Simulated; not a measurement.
An input:

Input:
```yaml
crystal:
  lattice:
    - [-3.3356451008, 3.3356451008, 2.639016918]
    - [3.3356451008, -3.3356451008, 2.639016918]
    - [3.3356451008, 3.3356451008, -2.639016918]
  atoms:
    - { symbol: Hf, position: [0.1543313789, 0.6543313789, 0.8086627578] }
    - { symbol: Hf, position: [0.8456686211, 0.3456686211, 0.1913372422] }
    - { symbol: Hf, position: [0.6543313789, 0.8456686211, 0.5] }
    - { symbol: Hf, position: [0.3456686211, 0.1543313789, 0.5] }
    - { symbol: Ga, position: [0.75, 0.75, 0.0] }
    - { symbol: Ga, position: [0.25, 0.25, 0.0] }
kpoints:
  mp_grid: { grid: [10, 10, 10] }
  band_path:
    path:
      - [[0.0, 0.0, 0.0], [0.0, 0.0, 0.5], [-0.5, 0.5, 0.5], [0.0, 0.0, 0.0], [0.4064821062, 0.4064821062, -0.4064821062]]  # Γ-X-M-Γ-Z
      - [[-0.4064821062, 0.5935178938, 0.4064821062], [-0.5, 0.5, 0.5]]  # Z_0-M
      - [[0.0, 0.0, 0.5], [0.25, 0.25, 0.25], [0.0, 0.5, 0.0], [0.0, 0.0, 0.0]]  # X-P-N-Γ
    npoints: 14
hamiltonian:
  xc: r2scan
  pseudopotentials: { kind: paw }
scf:
  n_extra_bands: 12
  convergence: { dr2_threshold: 0.0000000001 }
  occupations: { method: gaussian, width: 0.1 }
checkpoint: { write: metal.run }
output:
  forces: true
  stress: true
  eigenvalues: true
  cutoff_correction: 700 eV
  dos:
    e_range: [-15.0, 12.0]
    de: 0.05
    nscf_kmesh: { grid: [15, 15, 15] }
    projected: { site_lists: { cell: [Ga, Hf] } }
```

Q: How many symmetry operations and irreducible k-points will the run report?

A: 16 operations, 102 of 1000 k-points.

Q: With a cutoff of 500 eV, how many plane waves at Γ?

A: 2985.

It took very roughly 6 core-minutes on shared server cores.

Space group I4/mcm. The first step of the workflow began from a Materials Project structure, measured or hypothetical; the Crystallography Open Database files this formula in space group No. 140, but the cells were not matched. Whether it is the stable phase at ambient conditions was not checked. The cell was relaxed with r²SCAN under the symmetry of its start; its stability against distortions is not shown here. No spin polarisation was allowed. Scalar-relativistic: spin–orbit coupling is off unless named, which matters more the heavier the elements.

Potentials: the later of the program's two PAW sets.

The program is a plane-wave DFT code.
